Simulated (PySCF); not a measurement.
# CdCl (SMILES [Cl][Cd], multiplicity 2): properties at several levels of theory

**Molecular properties.** Dipole moment: 3.71 D (CAM-B3LYP/def2-TZVPD, PySCF) [1]. Dipole moment: 3.27 D (PBE/def2-TZVPD, PySCF) [1]. Dipole moment: 3.47 D (r2SCAN/def2-TZVPD, PySCF) [1]. Dipole moment: 3.80 D (ωB97X/def2-TZVPD, PySCF) [1]. Mean static polarisability: 54.4 bohr³ (CAM-B3LYP/def2-TZVPD, PySCF) [1]. Mean static polarisability: 56.0 bohr³ (PBE/def2-TZVPD, PySCF) [1]. Mean static polarisability: 54.7 bohr³ (r2SCAN/def2-TZVPD, PySCF) [1]. Mean static polarisability: 54.9 bohr³ (ωB97X/def2-TZVPD, PySCF) [1].

[1] gas phase, geometry r2SCAN-D4/def2-TZVPD.

Each value carries the errors of the level beside it; levels differ from row to row.
